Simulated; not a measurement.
A short materials screen. A storage capacitor needs a fixed capacitance, and at a given film thickness the permittivity sets the area; how thin a film may be depends on its barriers, which grow with the gap.

sapphire serves as the reference. Film 5 nm, capacitance 5 fF, 0.5 V across it, a pillar 20 nm in diameter (0.0628 μm around).

Methods, by column: ε₀: r²SCAN, linear response, mean over directions (which differ by under 30 %); gap: HSE06, on its own or a semilocal cell; the largest Born charge: r²SCAN, a third of the trace, mean by element. Cells of the HSE06 gaps: the r²SCAN cell for BaHI (P4/nmm, tP6), CsH (rock salt); its own cell for LiCl, sapphire, 4H-SiC, MgH2.

Runs started from generated or typed cells of the structure named: 4H-SiC (for some of its values). Not checked to be the ambient phase: BaHI (P4/nmm, tP6); CsH (rock salt). Spin–orbit coupling is left out unless named; in separate runs it moves the gap by BaHI (P4/nmm, tP6) −0.10 eV (r²SCAN); it moves the gap of CsH (rock salt) by under 0.05 eV.

```csv
crystal,ε₀ (static),E_g (eV),largest Born charge (e)
"BaHI (P4/nmm, tP6)",9.63,3.66,2.5
LiCl (rock salt),12.2,7.78,1.2
"sapphire (α-Al2O3), reference",9.94,8.16,3.0
4H-SiC,9.96,3.15,2.7
CsH (rock salt),8.65,3.26,1.1
MgH2 (rutile),9.30,4.84,1.9
```

Working rules: C/A = 8.854 ε₀/t; height = C/(C/A)/perimeter; equivalent oxide thickness = 3.9 t/ε₀; charge = (C/A) × V, with 1 fF·V/μm² = 0.1 μC/cm².

Task: Compute capacitance, pillar height, EOT and charge for BaHI (P4/nmm, tP6), showing the steps.

Result: 
1. C/A = 8.854 × 9.63/5 = 17.05 fF/μm²
2. pillar height: 5/17.05/0.0628 = 4.7 μm
3. EOT: 3.9 × 5/9.63 = 2.02 nm
4. charge: 0.1 × 17.05 × 0.5 = 0.85 μC/cm²

Task: Put the candidates in order of pillar height, lowest first.

Result: The same steps for every row:

| crystal | capacitance (fF/μm²) | pillar height (μm) | EOT (nm) | charge (μC/cm²) |
|---|---|---|---|---|
| BaHI (P4/nmm, tP6) | 17.05 | 4.7 | 2.02 | 0.85 |
| LiCl (rock salt) | 21.60 | 3.7 | 1.60 | 1.1 |
| sapphire (α-Al2O3), reference | 17.60 | 4.5 | 1.96 | 0.88 |
| 4H-SiC | 17.64 | 4.5 | 1.96 | 0.88 |
| CsH (rock salt) | 15.32 | 5.2 | 2.25 | 0.77 |
| MgH2 (rutile) | 16.47 | 4.8 | 2.10 | 0.82 |

In order of pillar height, lowest first: LiCl (3.7 ± 0.37), sapphire (4.5 ± 0.45) ≈ 4H-SiC (4.5 ± 0.45) ≈ BaHI (P4/nmm, tP6) (4.7 ± 0.47) ≈ MgH2 (4.8 ± 0.48) ≈ CsH (rock salt) (5.2 ± 0.52). The ± follows from allowances picked for this note (ε₀ 8 %, 6 % for the model), carried to first order and added in quadrature; ≈ joins neighbours closer than their two ± added in quadrature. At the edge of that rule, so that a last digit could turn the call: sapphire and CsH (rock salt). On this figure 1 of 5 candidates do clearly better than the reference.

ε₀ near a polar instability depends steeply on volume, functional and temperature; interfacial dead layers lower it in films, and curvature is ignored. HSE06 gaps come from coarse meshes and special points. Where several phases of a formula are at hand, those over 0.1 eV/atom above the lowest were not drawn (by r²SCAN where it compared them, else by the largest value; a layered or molecular lowest phase counts only with a dispersion term); other phases could lie lower still. Crystals of Pb, Bi, Tl or Hg, those whose gap spin–orbit coupling moves by over 0.3 eV, and those of Te, I or Sb with no such test at hand were not drawn. Rows were sampled with a lean to familiar crystals, related or not, whatever their agreement with measurement; tables with many equal figures were not kept. Limits of the draw: gap over 2.8 eV, ε₀ of 8 to 250, no mode under 5 cm⁻¹; for ε, a gap over 0.5 eV at its level, values under 300, no layered crystals; no unfamiliar magnets, and cubic perovskites only if shown or known to be stable. As a rule kept out of such tables: 4f compounds, open-shell compounds run without a Hubbard term, cells found unstable in the tests at hand, cells close to a higher symmetry, and runs set to a pressure or over 12 % in volume from the crystal's fullest run.
